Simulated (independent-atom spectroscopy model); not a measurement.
## X-ray reflectivity of MoSe₂ / SiO₂

Calculated: specular X-ray reflectivity by Parratt recursion with Névot-Croce roughness and Henke factors; no beam divergence or background; θ is the grazing angle of incidence, not 2θ. Photon energy 6930.3 eV; layers from the top.

| layer | density (g/cm³) | thickness (nm) | roughness of its top (nm) |
| --- | --- | --- | --- |
| MoSe₂ | 6.53 | 3.47 | 0.67 |
| SiO₂ | 2.2 | substrate | 0.96 |

| θ (°) | log₁₀ R |
| --- | --- |
| 0.1 | -0.02 |
| 0.15 | -0.03 |
| 0.2 | -0.04 |
| 0.25 | -0.11 |
| 0.3 | -0.53 |
| 0.35 | -0.75 |
| 0.4 | -0.93 |
| 0.45 | -1.09 |
| 0.5 | -1.24 |
| 0.55 | -1.38 |
| 0.6 | -1.52 |
| 0.65 | -1.67 |
| 0.7 | -1.81 |
| 0.75 | -1.95 |
| 0.8 | -2.10 |
| 0.85 | -2.25 |
| 0.9 | -2.40 |
| 0.95 | -2.56 |
| 1 | -2.72 |
| 1.05 | -2.89 |
| 1.1 | -3.06 |
| 1.15 | -3.24 |
| 1.2 | -3.42 |
| 1.25 | -3.61 |
| 1.3 | -3.79 |
| 1.35 | -3.97 |
| 1.4 | -4.13 |
| 1.45 | -4.28 |
| 1.5 | -4.39 |
| 1.55 | -4.48 |
| 1.6 | -4.55 |
| 1.65 | -4.61 |
| 1.7 | -4.67 |
| 1.75 | -4.72 |
| 1.8 | -4.78 |
| 1.85 | -4.84 |
| 1.9 | -4.91 |
| 1.95 | -4.99 |
| 2 | -5.07 |
| 2.05 | -5.16 |
| 2.1 | -5.25 |
| 2.15 | -5.35 |
| 2.2 | -5.46 |
| 2.25 | -5.57 |
| 2.3 | -5.68 |
| 2.35 | -5.79 |
| 2.4 | -5.91 |
| 2.45 | -6.03 |
| 2.5 | -6.15 |
| 2.55 | -6.28 |

The reflectivity stays below one half from 0.3° on. Away from its ends the grid shows no minima deeper than 0.02 in log₁₀ R, and log₁₀ R is -6.3 at 2.55°.
